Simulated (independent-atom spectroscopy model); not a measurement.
Simulated ion backscattering from a thin film (Rutherford cross sections with L'Ecuyer screening, mean atomic weights, no energy loss or resonances); ideal resolution, and atoms about as light as the ion give no peak. Conditions: 0.1 MeV ¹H ions, scattering angle 165°.

Q: Which composition gives this spectrum?

| energy (keV) | relative intensity |
| --- | --- |
| 78.0 | 2.0 |
| 95.1 | 34.3 |
| 97.3 | 100.0 |

In this model the signal per atom, relative to the largest, is 0.0198 for the peak at 78.0, 0.343 for the peak at 95.1, 1.00 for the peak at 97.3.

A. NdSeO
B. Nd₄Se₃O₄
C. Nd₂SeO₂
D. Nd₂Se₂O

A: A. Assignments: 78.0 O, 95.1 Se, 97.3 Nd. Intensity over signal per atom gives O 2.0/0.0198 ≈ 100, Se 34.3/0.343 ≈ 100, Nd 100.0/1.00 ≈ 100, in the ratio 1 : 1 : 1.
